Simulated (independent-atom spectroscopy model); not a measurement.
Calculated for a thin film: kinematic factor at the mean atomic weight, Rutherford cross section in the laboratory frame with L'Ecuyer screening, area = atoms × cross section. Energy loss, isotope splitting and nuclear resonances are left out, resolution is ideal, and atoms about as light as the ion give no peak. Conditions: 1.5 MeV ⁴He ions, scattering angle 160°.

Question: Which composition gives this spectrum?

```
energy (keV)  relative intensity
         654                16.5
         758                 4.2
        1084                17.6
        1251               100.0
```

In this model the signal per atom, relative to the largest, is 0.0549 for the peak at 654, 0.0843 for the peak at 758, 0.352 for the peak at 1084, 1.00 for the peak at 1251.

A. Rb₂Na₂TiF₇
B. Rb₂Na₃TiF₈
C. Rb₂Na₃Ti₂F₁₂
D. Rb₂NaTiF₆

Answer: D. Assignments: 654 F, 758 Na, 1084 Ti, 1251 Rb. Intensity over signal per atom gives F 16.5/0.0549 ≈ 300, Na 4.2/0.0843 ≈ 50, Ti 17.6/0.352 ≈ 50, Rb 100.0/1.00 ≈ 100, in the ratio 6 : 1 : 1 : 2.
